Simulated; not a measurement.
Here is the system:

Co:
```yaml
crystal:
  lattice:
    - [2.42773, 0.00000, 0.00000]
    - [-1.21386, 2.10248, 0.00000]
    - [0.00000, 0.00000, 7.86356]
  atoms:
    - { symbol: Co, position: [0.00000, 0.00000, 0.00000] }
    - { symbol: Co, position: [0.00000, 0.00000, 0.50000] }
    - { symbol: Co, position: [0.33333, 0.66667, 0.25000] }
    - { symbol: Co, position: [0.66667, 0.33333, 0.75000] }
```
The run is spin-polarised.

This is the LDA-relaxed structure.

Q: All from plane-wave PAW LDA, unless another level is named. Predict the magnetic order.

A: ferromagnetic.

Space group P6_3/mmc (dhcp (α-La type)). The first step of the workflow began from a Materials Project structure, measured or hypothetical. Its sites differ from those of the usual phase in this space group: another stacking or structure type. The LDA relaxation kept the symmetry of its start; its stability against distortions is not shown here. Magnetic state: ferromagnetic, chosen from 5 collinear starts compared on coarse meshes (ties went to the first, and starts can fall back to one state), not a proven ground state.

Potentials: the later of the program's two PAW sets.
